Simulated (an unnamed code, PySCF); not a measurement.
**Data sheet of C4H12Si (SMILES C[Si](C)(C)C)**

**Molecular properties.** Dipole moment: 0.00 D (ωB97X/def2-TZVP, PySCF) [1]. Highest occupied level: -10.72 eV (ωB97X/def2-TZVP, PySCF) [1]. Mean static polarisability: 74.6 bohr³ (ωB97X/def2-TZVP, PySCF) [1]. Orbital gap: 13.44 eV (ωB97X/def2-TZVP, PySCF) [1]. Atomisation energy De: 1542.3 kcal/mol (CCSD(T)/CBS(cc-pV(T+d)Z,cc-pV(Q+d)Z), the unnamed code) [2]. Dipole moment: 0.0 D (measured (NIST CCCBDB, as tabulated in the package chemicals)) [3].

[1] gas phase, geometry PBE0-D3(BJ)/def2-SVP. [2] geometry B3LYP-D3(BJ)/def2-TZVP (unnamed code). Frozen core, no spin-orbit coupling. [3] gas phase.

Read each number with its level of theory.
